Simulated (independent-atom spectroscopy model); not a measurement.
Electron backscattering and penetration of NaMnIO₆

Material: NaMnIO₆, density 4.514 g/cm³ (from a DFT-relaxed cell). Monte Carlo simulation with 6000 electron tracks, free-atom Dirac elastic cross sections and the Joy-Luo stopping power; no straggling, secondaries or channelling.

Input settings:

```yaml
task: "sem"
elements: ["Na", "Mn", "I", "O"]
counts: [1, 1, 1, 6]
density: 4.514   # g/cm^3
beam_energy: [2, 10, 15]   # keV
tilt: 70   # deg
```

Beam tilt 70° from the normal.

```
beam (keV)  backscatter coefficient  mean exit energy / beam energy  depth holding 99 % of tracks (nm)  median deposition depth (nm)  radius holding 90 % of exits (nm)
         2                     0.51                            0.74                                 41                           8.6                                 29
        10                     0.55                            0.79                                550                           130                                360
        15                     0.56                            0.79                               1100                           260                                700
```

Run: 0.42 s of CPU time on 1 thread of Intel(R) Xeon(R) Processor @ 2.60GHz (shared host), peak memory 0.87 GiB.
